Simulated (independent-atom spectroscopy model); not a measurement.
Calculated: angle-resolved photoelectron peak ratio of a uniform film on a substrate, with effective attenuation lengths from TPP-2M inelastic mean free paths (nominal band gaps) corrected for elastic scattering by the single-scattering albedo, Dirac-Hartree-Slater cross sections, magic-angle geometry in the dipole approximation. Angles are from the surface normal. Film WO₃ (6.34 g/cm³) on InP (4.81 g/cm³), photon energy 1486.7 eV, peaks W 4d5/2 (film) and In 3d5/2 (substrate).

Attenuation lengths: 1.87 nm for the film peak in the film, 1.62 nm for the substrate peak in the film and 1.98 nm in the substrate.

**Question.** The model is R = R∞·[1 − exp(−d/(L_f cos θ))]/exp(−d/(L_s cos θ)), with L_f and L_s the lengths of the film and substrate peaks in the film, and R∞ = 0.5761 the ratio of the two bulk signals. How thick is the film?

| emission angle (°) | film/substrate ratio |
| --- | --- |
| 0 | 0.267 |
| 10 | 0.272 |
| 20 | 0.289 |
| 30 | 0.321 |
| 40 | 0.376 |
| 45 | 0.419 |
| 50 | 0.478 |
| 55 | 0.562 |

**Answer.** d = 0.68 nm. At normal emission 1 − exp(−d/L_f) = 0.305 and exp(−d/L_s) = 0.658, which gives R ≈ 0.267.
